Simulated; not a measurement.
WSeS:
```
WSeS
1.0
    3.18734     0.00000     0.00000
   -1.59367     2.76032     0.00000
    0.00000     0.00000    12.49969
W Se S
2 2 2
Direct
  0.33333   0.66667   0.25990
  0.66667   0.33333   0.74010
  0.33333   0.66667   0.87615
  0.66667   0.33333   0.12385
  0.66667   0.33333   0.38216
  0.33333   0.66667   0.61784
```

Relaxed with LDA. Special points in fractions of this cell's reciprocal vectors: Γ (0.000, 0.000, 0.000); M (0.500, 0.000, 0.000); K (0.333, 0.333, 0.000); A (0.000, 0.000, 0.500); L (0.500, 0.000, 0.500); H (0.333, 0.333, 0.500).

Q: List the band energies nearest the valence-band maximum at these points for the unnamed program at the LDA level (PAW).

A: In eV from the valence-band maximum; about four levels below and three above (degenerate sets whole), none deeper than 8.9 eV; points with the same levels are listed once.

```tsv
k	below	above
Γ	-1.88 -1.88 -1.52 -1.36 0.00	2.37 2.37 2.42 2.42
M	-1.74 -1.71 -1.54 -1.46	2.14 2.18 2.25
K	-2.88 -2.88 -0.84 -0.57	1.19 1.19 1.70
A	-1.91 -1.91 -1.90 -1.90 -0.67 -0.08	2.36 2.36 2.42 2.42
L	-1.69 -1.61 -1.56 -1.55	2.16 2.16 2.44
H	-3.09 -3.09 -0.78 -0.67	1.19 1.19 2.28
```

Space group P-3m1. The workflow started from a Materials Project entry (that database holds measured and hypothetical structures alike); the Crystallography Open Database copy checked does not list it. Whether it is the stable phase at ambient conditions was not checked. The cell was relaxed with LDA under the symmetry of its start; its stability against distortions is not shown here. No spin polarisation was allowed. A crystal of weakly bound layers computed without a dispersion correction: the cell and the soft elastic constants depend strongly on that. Spin–orbit coupling is left out wherever it is not named.

Potentials: the later of the program's two PAW sets.
